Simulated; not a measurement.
ZnS:
```xyz
2
Lattice="0.0000 2.6484 2.6484 2.6484 0.0000 2.6484 2.6484 2.6484 0.0000" Properties=species:S:1:pos:R:3 pbc="T T T"
S      3.9725     3.9725     3.9725
Zn     0.0000     0.0000     0.0000
```

x, y and z are the axes in which the lattice vectors are written.

Problem. Give the high-frequency dielectric tensor and the Born effective charge tensors of the independent atoms from DFPT, LDA (plane waves, PAW).

Solution. 
ε∞:
```
6.18  0.00  0.00
0.00  6.18  0.00
0.00  0.00  6.18
```
Z* of atom 1 (S), rows: field, columns: displacement, in e:
```
-1.90   0.00   0.00
 0.00  -1.90   0.00
 0.00   0.00  -1.90
```
Z* of atom 2 (Zn), rows: field, columns: displacement, in e:
```
1.90  0.00  0.00
0.00  1.90  0.00
0.00  0.00  1.90
```

Space group F-43m (zinc blende). The LDA relaxation kept the symmetry of its start; phonons on a q-mesh show no instability.

Potentials: the later of the program's two PAW sets.
